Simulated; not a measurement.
**Is this Sn2Te3O stable against decomposition?**

Theory: DFT PBE, scalar-relativistic, plane waves, PAW. All cells share a 420 eV cutoff and Γ-centred k meshes spaced at most about 0.3 Å⁻¹ (about 0.25 or finer for metals, 2π included). No spin polarisation.

Energies over the elements count from the elements' standard structures at the same level (O₂ as a molecule), with no fitted energy shifts. The references include grey tin.

Temperature and zero-point effects are left out. Spin–orbit coupling, which can matter for Te, is left out. O stands nearly free of neighbours here, and without spin polarisation the energy of such atoms comes out too high. The reference form of Te is held partly by dispersion forces, which this level lacks.

The competitors are the elements and 13 reference phases of this chemical system (from databases or known types, among them Sn2O, Sn3O, Sn3O4, Sn3Te, SnO, SnO2, SnTe, SnTe3), relaxed at the same level; other known phases may be missing.

The candidate was reached from: CeAl2Pt3 type (P6/mmm).

```yaml
crystal:
  lattice:
    - [5.94800, 0.00000, 0.00000]
    - [-2.97400, 5.15112, 0.00000]
    - [0.00000, 0.00000, 5.94717]
  atoms:
    - { symbol: Sn, position: [0.66667, 0.33333, 0.00000] }
    - { symbol: Sn, position: [0.33333, 0.66667, 0.00000] }
    - { symbol: Te, position: [0.00000, 0.50000, 0.50000] }
    - { symbol: Te, position: [0.50000, 0.00000, 0.50000] }
    - { symbol: Te, position: [0.50000, 0.50000, 0.50000] }
    - { symbol: O, position: [0.00000, 0.00000, 0.00000] }
```

The lowest competing mixture at this composition:

```
phase         space group             source  share of atoms  ΔE_f (eV/atom)
   Te                   -            element          0.2500           0.000
 SnO2  P4_2/mnm (No. 136)  Materials Project          0.2500          -1.612
 SnTe     Fm-3m (No. 225)  Materials Project          0.5000          -0.288
```

**Question.** What are the hull's energy here, the candidate's formation energy and its margin?

**Answer.** The hull lies at -0.547 eV/atom, the weighted sum of the last column. The candidate has 0.448 eV/atom, which is 1.00 eV/atom above it. The candidate matches no cell in the subsets of the Crystallography Open Database and the Materials Project at hand. A phase this far over the hull is unlikely to be made. It holds Te–Te nets (shortest 2.97 Å).
